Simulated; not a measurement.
An input for a plane-wave PAW code:

```yaml
crystal:
  lattice:
    - [4.102220812, 0.0, 0.0]
    - [0.0, 4.102220812, 0.0]
    - [0.0, 0.0, 4.102220812]
  atoms:
    - { symbol: Eu, position: [0.0, 0.0, 0.0], spin: 7.67 }
    - { symbol: Bi, position: [0.5, 0.5, 0.5] }
basis:
  ecutwfc: 420
  ecutrho_ratio: 4
kpoints:
  mp_grid: { grid: [8, 8, 8] }
hamiltonian:
  xc: pbe
  hubbard:
    sites:
      - { species: Eu, l: f, u_eff: 6.0, starting_ns: start.occupation_matrices }
    ns_hold: { iters: 6 }
scf:
  occupations: { method: gaussian, width: 0.05 }
  lower_state_search: "off"
output:
  forces: true
  stress: true
  eigenvalues: true
  populations: true
  hubbard: { sites: [{ species: Eu, l: f }] }
magnetization:
  spin_polarized: true
```

Launched as:
```sh
dft run input.yaml --threads 2 --pin off --max-ram 2662MiB --backend cpu --events-out ev --progress --plain --runs-dir out
```

The file start.occupation_matrices holds the open shells' occupation matrices from the run at the neighbouring geometry.

This is a trial structure: such lanthanide and actinide compounds mostly take the rock-salt structure.

Q: What will the run give?

A: Pressure 0.0 GPa, gap on the mesh zero (metallic), site spin moments Eu 6.98 μB (PBE+U, scalar-relativistic).

What the program printed, in part:

```
Eu: projections on atomic orbitals take those of the free atom [Kr 4d10] 4f7 5s2 5p6 5d0 6s2, of charge +0.00 (hamiltonian.pseudopotentials.projection_atoms); the dataset's partial waves leave at most 1.0e-3 of an orbital's norm unspanned inside its sphere
Bi: projections on atomic orbitals take those of the free atom [Xe 4f14] 5d10 6s2 6p3, of charge +0.00 (hamiltonian.pseudopotentials.projection_atoms); the dataset's partial waves leave at most 4.7e-5 of an orbital's norm unspanned inside its sphere
hamiltonian.hubbard.sites[].starting_ns: atoms 0 take their starting occupation matrices from start.occupation_matrices, whose run converged
Pseudopotentials: kind: paw
Pseudopotential: Eu, paw, valence charge 17, recommended cutoff 420 eV (normal), Eu.paw
Pseudopotential: Bi, paw, valence charge 15, recommended cutoff 420 eV (normal), Bi.paw
Crystal: 2 atoms, lattice volume = 69.033 Å³
Basis set: ecut = 420 eV, 1357 PW (Γ), exchange–correlation on 60×60×60 points (8 copies of the dense FFT grid, shifted against one another)
Bands: 24, of which v1, the nominal top of the filled ones, is band 16 counted from 1 (15 counted from 0)
Symmetry: 48 space group operations
Space group: Pm-3m (ITA 221), of the structure as read, at distance tolerance 4.1e-5 Å
Magnetic group: BNS 221.92 (UNI 1594), of the structure as read, at distance tolerance 4.1e-5 Å
k-points: 35 of 512
Initial density: superposition of atomic densities (chi_scale 0.1, normalization cell)
Starting moments: Σ|m| = 7.67 μB on 1 of 2 sites
Initial wavefunctions: pseudopotential atomic-orbital guess
Functional: x = pbe(κ = 0.804, μ = 0.21951), c = pbe(β = 0.06672)
```

```
SCF iter   1: F=—  HF=-21162.441801 eV  |F-HF|=—  |Δ(HF+E_count)|=         —  Δρ=2.33e-1 (↑2.33e-1 ↓1.73e-1)  dr2=2.66e0  dr2_m=2.60e1  M=7.505 μB ∫|m|=7.514 μB
SCF iter   2: F=—  HF=-21156.895006 eV  |F-HF|=—  |Δ(HF+E_count)|=    5.55e0  Δρ=4.52e-2 (↑4.52e-2 ↓1.69e-2)  dr2=6.78e-1  dr2_m=5.64e-1  M=7.279 μB ∫|m|=7.286 μB
SCF iter   3: F=—  HF=-21159.214243 eV  |F-HF|=—  |Δ(HF+E_count)|=    2.32e0  Δρ=8.91e-3 (↑8.91e-3 ↓3.53e-3)  dr2=8.93e-2  dr2_m=8.37e-3  M=7.152 μB ∫|m|=7.173 μB
SCF iter   4: F=—  HF=-21161.568748 eV  |F-HF|=—  |Δ(HF+E_count)|=    2.35e0  Δρ=5.98e-3 (↑5.98e-3 ↓2.50e-3)  dr2=9.21e-3  dr2_m=9.80e-3  M=7.100 μB ∫|m|=7.138 μB
SCF iter   5: F=—  HF=-21163.041179 eV  |F-HF|=—  |Δ(HF+E_count)|=    1.47e0  Δρ=4.14e-3 (↑2.86e-3 ↓4.14e-3)  dr2=1.68e-3  dr2_m=7.19e-3  M=7.098 μB ∫|m|=7.135 μB
Mixer restart at iter 5: flushing history
spin-set hold released at iteration 5 (site moments contracting): the magnetisation degrees of freedom join the quasi-Newton model from the next iteration; the mixer history was flushed
SCF iter   6: F=—  HF=-21163.631190 eV  |F-HF|=—  |Δ(HF+E_count)|=   5.90e-1  Δρ=4.37e-3 (↑3.61e-3 ↓4.37e-3)  dr2=7.24e-4  dr2_m=9.69e-3  M=7.094 μB ∫|m|=7.132 μB
SCF iter   7: F=—  HF=-21164.299150 eV  |F-HF|=—  |Δ(HF+E_count)|=   6.68e-1  Δρ=1.76e-3 (↑1.76e-3 ↓1.59e-3)  dr2=3.34e-5  dr2_m=1.77e-3  M=7.088 μB ∫|m|=7.130 μB
Mixer restart at iter 7: flushing history
SCF iter   8: F=—  HF=-21164.301676 eV  |F-HF|=—  |Δ(HF+E_count)|=         —  Δρ=8.15e-4 (↑8.15e-4 ↓3.78e-4)  dr2=1.19e-4  dr2_m=2.22e-4  M=7.087 μB ∫|m|=7.130 μB
SCF iter   9: F=—  HF=-21164.301690 eV  |F-HF|=—  |Δ(HF+E_count)|=   1.35e-5  Δρ=1.93e-4 (↑6.63e-5 ↓1.93e-4)  dr2=1.99e-5  dr2_m=8.01e-6  M=7.088 μB ∫|m|=7.132 μB
SCF iter  10: F=—  HF=-21164.301684 eV  |F-HF|=—  |Δ(HF+E_count)|=   5.93e-6  Δρ=2.01e-4 (↑2.01e-4 ↓8.16e-5)  dr2=9.05e-6  dr2_m=1.24e-5  M=7.088 μB ∫|m|=7.132 μB
SCF iter  11: F=-21164.301683 eV  HF=-21164.301683 eV  |F-HF|=9.26e-8  |Δ(HF+E_count)|=   1.15e-6  Δρ=9.71e-6 (↑6.91e-6 ↓9.71e-6)  dr2=2.61e-8  dr2_m=3.63e-8  M=7.088 μB ∫|m|=7.132 μB
```

```
SCF 1 converged in 11 iterations: F = -21164.301683 eV  dr2 = 2.61e-8
SCF converged after 11 iterations
Magnetization: 7.0876 μB (19.5438 up, 12.4562 down)
Absolute magnetization: 7.1325 μB (∫|ρ↑−ρ↓|, with the PAW one-centre terms)
Per-site moments (μB) at R_I (Å): [(6.98069, 1.46546), (-0.01237, 1.46546)]
Free energy (F): -21164.301683 eV
E sigma→0 (E₀):  -21164.300676 eV
Entropy (-TS):   -0.002012 eV (-1.006 meV/atom)
Fermi energy:    10.593017 eV
--- Per-component energies (eV) ---
  E_band       = -117.788838
  E_kinetic    = 652.458869
  E_local      = -3463.180611  (includes V_loc(G=0)·N_el)
  E_nonlocal   = 1039.487156
  E_hartree    = 1267.046152
  E_xc         = -326.908053
  E_vxc        = -345.230889  (∫ρ·V_xc dr)
  E_hubbard    = 0.091739  (on-site DFT+U / exact-exchange correction)
  E_vhub       = -20.771590  (the Hubbard potential's part of the band-sum identity)
  E_paw        = -17055.887190  (= ΣΔE_a)
  E_vpaw       = -514.637693  (= ΣTr[D̂ρ^β])
  E_aug_tail   = -0.000445  (compensation charges beyond the density's cutoff)
  E_ewald      = -3277.407288
  E_smearing   = -0.002012  (= −TS)
--- Specified on-site occupations, and those of the state reported ---
  electrons in the specified blocks: 6.9827 specified, 6.9850 found
  site 0 (l=f) ↑: largest change of an orbital's occupation 0.0012; electrons 6.9742 specified, 6.9772 found; spectral distance 0.0015
  site 0 (l=f) ↓: largest change of an orbital's occupation 0.0002; electrons 0.0086 specified, 0.0079 found; spectral distance 0.0003
--- Forces (eV/Å), atoms counted from 1 ---
  atom   1  Eu     0.00000000     0.00000000     0.00000000
  atom   2  Bi     0.00000000     0.00000000     0.00000000
--- Stress (GPa, compression-positive) ---
       -0.033082       0.000000       0.000000
        0.000000      -0.033082       0.000000
        0.000000       0.000000      -0.033082
  P = ⅓ Tr σ = -0.0331 GPa (-0.331 kbar)
--- Band table (eV; the first three rows and the last of 70) ---
  k-point 0 ↑: bands = ["-30.2203", "-11.5613", "-11.5613", "-11.5564", "-11.5564", "-11.5564", "-9.0239", "-9.0239", "-9.0239", "-0.4308", "8.1775", "8.1775", "8.1775", "8.2102", "8.2102", "8.2102", "8.3156", "10.9913", "10.9913", "11.3030", "11.3030", "11.3030", "12.0122", "14.6139"]
  k-point 1 ↑: bands = ["-30.2195", "-11.5612", "-11.5587", "-11.5587", "-11.5572", "-11.5563", "-9.0507", "-9.0197", "-9.0197", "-0.3334", "8.1297", "8.1912", "8.1912", "8.1999", "8.2168", "8.2168", "8.3135", "9.6484", "11.0671", "11.1589", "11.1589", "11.6274", "13.3837", "14.6329"]
  k-point 2 ↑: bands = ["-30.2174", "-11.5643", "-11.5643", "-11.5610", "-11.5562", "-11.5473", "-9.1143", "-9.0095", "-9.0095", "-0.0803", "7.7663", "8.1754", "8.2138", "8.2138", "8.2463", "8.2463", "8.3084", "8.4677", "10.8402", "10.8402", "11.2653", "12.4669", "14.6798", "14.8686"]
  k-point 34 ↓: bands = ["-27.0515", "-11.5835", "-11.5835", "-11.5835", "-11.5212", "-11.5212", "-6.7961", "-6.7961", "-6.7961", "1.1405", "7.9007", "7.9007", "7.9007", "14.6291", "14.6291", "14.6291", "17.3981", "17.3981", "17.4199", "18.3065", "18.3065", "18.3065", "18.9145", "18.9145"]
--- Löwdin populations: 2 sites ---
  site symbol       q [e]    m [muB]
     0     Eu     16.7988     7.1140
     1     Bi     15.1621    -0.0308
--- Occupation matrices: 1 shell (run DFT+U table (all-electron-ortho-atomic); ε = 6.28e-4) ---
  Eu0 f_4F up     Tr n = 6.9772  λ = 0.992 0.996 0.996 0.996 0.999 0.999 0.999
  Eu0 f_4F dn     Tr n = 0.0079  λ = 0.001 0.001 0.001 0.001 0.001 0.001 0.002
```

Cost: 6.1 s on 2 threads of Arm Neoverse V2, on a shared host, peak memory 0.45 GiB.

Absolute energies hang on the potentials; compare differences alone.

For elements this heavy, spin–orbit coupling would shift levels and gaps; it isn't included here. The run wasn't fully tested for a lower electronic state. Site moments are of spin, integrated over atomic spheres. No antiparallel order was tried.
